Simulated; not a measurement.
AlN:
```xyz
2
Lattice="0.0000 2.0353 2.0353 2.0353 0.0000 2.0353 2.0353 2.0353 0.0000" Properties=species:S:1:pos:R:3 pbc="T T T"
Al     0.0000     0.0000     0.0000
N      2.0353     2.0353     2.0353
```

Relaxed with PBE. PBE in a plane-wave PAW code gives a gap of 4.44 eV.

### Question
What gap does HSE06 give on the same cell (PAW)?

### Answer
5.83 eV, 1.39 eV more. The hybrid was solved on a coarser mesh and at special points; its gap is the smallest among all of these.

| k | v1 PBE | c1 PBE | v1 HSE06 | c1 HSE06 |
|---|---|---|---|---|
| Γ | 0.00 | 5.38 | … | … |
| X | -2.74 | 4.44 | -2.99 | 5.83 |
| L | -1.05 | 6.02 | … | … |
| W | -3.85 | 7.90 | … | … |
| K | -2.25 | 5.74 | … | … |

### Question
Top valence (v1) and lowest conduction level (c1) in eV from each method's valence maximum (which need not be a listed point): supply the withheld HSE06 values.

### Answer

- L, v1 HSE06: -1.15
- L, c1 HSE06: 7.40
- Γ, v1 HSE06: 0.00
- Γ, c1 HSE06: 6.89
- W, v1 HSE06: -4.12
- W, c1 HSE06: 9.52
- K, v1 HSE06: -2.45
- K, c1 HSE06: 7.14

Cost on shared cores: the PBE run (SCF on a 12×12×12 mesh, then bands and DOS) very roughly 2.5 core-seconds, the HSE06 run (SCF on 9×9×9, then a few points) very roughly 27 core-seconds; the tasks are unlike.

Space group Fm-3m (rock salt). This is a known high-pressure phase of the composition, computed here at zero pressure and temperature. Symmetry was held in the PBE relaxation; phonons on a q-mesh show no instability.

Potentials: the later of the program's two PAW sets.
